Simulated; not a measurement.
Sn (β-Sn type, I4_1/amd) at seven volumes, the unnamed program at the PBE level (PAW), shape and atoms relaxed at each. One row is withheld.

```csv
V (Å³/atom),P (GPa)
25.852,5.62
26.705,3.40
27.557,1.55
28.409,0.00
29.261,-1.30
30.114,-2.39
30.966,?
```

Question: Fit the shown pressures and predict the withheld one.

Answer: P = (3/2)B₀(x^(7/2) − x^(5/2))[1 + (3/4)(B′ − 4)(x − 1)] with x = (V₀/V)^(2/3). Least squares on the six rows gives V₀ = 28.408 Å³/atom, B₀ = 47.3 GPa, B′ = 4.90. At V = 30.966, x = 0.9441 and P = -3.30 GPa. The run itself gave -3.30 GPa.

The PBE relaxation kept the symmetry of its start. The computed C₁₁ (57.7 GPa) lies just below C₁₂ (60.1 GPa), which would make the tetragonal cell unstable to shear, but so small a difference in a metal can hang on the k-mesh and smearing, and only one setting (21×21×21, 0.1 eV) was run. Scalar-relativistic: spin–orbit coupling is off unless named, which matters more the heavier the elements.

Potentials: the later of the program's two PAW sets.
